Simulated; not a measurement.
## GdCl3 and its competing phases

Computed with DFT PBE, scalar-relativistic, plane waves, PAW. All cells share a 420 eV cutoff and Γ-centred k meshes spaced at most about 0.3 Å⁻¹ (2π included). Spin is collinear.

Energies over the elements count from the elements' standard structures at the same level (Cl₂ as a molecule), with no fitted energy shifts.

Temperature and zero-point effects are left out. Weakly bound directions are ill-defined at this level, which has no dispersion term (I4mm), and this can change margins and order among such cells. The 4f shell of Gd is treated without a Hubbard U, which places its levels poorly. Another magnetic order may lie lower.

The competitors are the elements and 2 reference phases of this chemical system (from databases or known types: Gd2Cl3, GdCl3), relaxed at the same level; other known phases may be missing.

The candidate was reached from: random cell.

```
Gd Cl
1.0
    -2.57404    2.57404    6.72334
     2.57404   -2.57404    6.72334
     2.57404    2.57404   -6.72334
Gd Cl
1 3
Direct
  0.27265 0.27265 0.00000
  0.32810 0.82810 0.50000
  0.82810 0.32810 0.50000
  0.09019 0.09019 0.00000
```

Task: Where does it stand against these competitors?

Result: Not the lowest form: another structure of the same formula lies lower. Its formation energy is -2.184 eV/atom. The lowest competing phase at this composition is this:

| phase | space group | source | share of atoms | ΔE_f (eV/atom) |
| --- | --- | --- | --- | --- |
| GdCl3 | P6_3/m (No. 176) | Materials Project | 1.0000 | -2.298 |

The candidate lies 114 meV/atom above this phase. The candidate matches no cell in the subsets of the Crystallography Open Database and the Materials Project at hand. It is metastable at best. Whether it is a true minimum wasn't tested by phonons. It carries parallel moments up to 6.8 μB.
